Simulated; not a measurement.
A generated cell, not matched to a known phase here, of ScTaO₃: Pm-3m (No. 221), cP5, cubic perovskite type; a = 3.953 Å, b = 3.953 Å, c = 3.953 Å, α = 90.00°, β = 90.00°, γ = 90.00°; Sc 1a (0.000, 0.000, 0.000); Ta 1b (0.500, 0.500, 0.500); O 3c (0.000, 0.500, 0.500). Calculation: PBEsol (plane waves to 420 eV, PAW, scalar-relativistic). Element references, the lowest calculated here: Sc (P6₃/mmc), Ta (Im-3m), O (C2/m, ferromagnetic, forced by one molecule a cell; α-O2 is antiferromagnetic); gases are represented by their molecular solids.

Total energies (eV/atom, σ → 0; comparable only within this code, potentials and settings):

| phase | E (eV/atom) |
|---|---|
| ScTaO3 (Pm-3m) | -2720.888 |
| Sc (P6₃/mmc) | -2111.369 |
| Ta (Im-3m) | -9806.499 |
| O (C2/m) | -558.291 |

Problem. What is the formation energy of this Pm-3m form of ScTaO3 from the elements?

Solution. E_f = -2720.888 − [1 × (-2111.369) + 1 × (-9806.499) + 3 × (-558.291)] / 5 = -2.34 eV/atom (-11.7 eV per formula unit).

A lower structure of this composition may exist.

Static energies, no anion corrections, no zero-point energy. Values are rounded to 0.01 eV/atom. Not shown to be the ambient phase of their composition (a lower form may be missing, and a cell relaxed within its start's symmetry can be a saddle point): ScTaO3 (Pm-3m). Spin-orbit coupling is missing from these energies, which matters for elements this heavy. Spin state reached: ferromagnetic (net 0.16 μB/atom); other spin orders were not run from this start. No Hubbard U is applied.
